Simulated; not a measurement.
# How far is this InGaO2 from the hull?

Computed with DFT PBE, scalar-relativistic, plane waves, PAW. All cells share a 420 eV cutoff and Γ-centred k meshes spaced about 0.3 Å⁻¹ or finer (0.25 for metals, 2π included). No spin polarisation.

Energies over the elements count from the elements' standard structures at the same level (O₂ as a molecule), with no fitted energy shifts.

Temperature and zero-point effects are left out.

The competitors are the elements and 7 reference phases of this chemical system (from databases or known types: Ga2O, Ga2O3, In2O3, In3Ga, InGa, InGaO3, InO2), relaxed at the same level; other known phases may be missing.

The candidate was reached from: a cell proposed by chemical analogy.

```cif
data_structure
_symmetry_space_group_name_H-M 'P 1'
_symmetry_Int_Tables_number 1
_cell_length_a 6.8471
_cell_length_b 6.8471
_cell_length_c 6.8471
_cell_angle_alpha 25.628
_cell_angle_beta 25.628
_cell_angle_gamma 25.628
_cell_volume 52.88
loop_
_atom_site_label
_atom_site_type_symbol
_atom_site_fract_x
_atom_site_fract_y
_atom_site_fract_z
_atom_site_occupancy
In1 In 0.00000 0.00000 0.00000 1
Ga1 Ga 0.50000 0.50000 0.50000 1
O1 O 0.11530 0.11530 0.11530 1
O2 O 0.88470 0.88470 0.88470 1
```

**Question.** Into what would it decompose?

**Answer.** Its formation energy is -1.399 eV/atom. The lowest competing mixture at this composition is this:

```csv
phase,space group,source,share of atoms,ΔE_f (eV/atom)
In,-,element,0.1667,-0.0017
Ga2O3,C2/m (No. 12),Materials Project,0.6250,-1.823
In2O3,Ia-3 (No. 206),Materials Project,0.2083,-1.556
```

The lowest database cell of In (-0.0017) lies slightly below the reference, hence the non-zero entry.

The mixture lies at -1.464 eV/atom, and the candidate lies 65 meV/atom above it. The candidate matches no cell in the subsets of the Crystallography Open Database and the Materials Project at hand. It is metastable at best. Phonons aren't part of this comparison. It has the delafossite type.
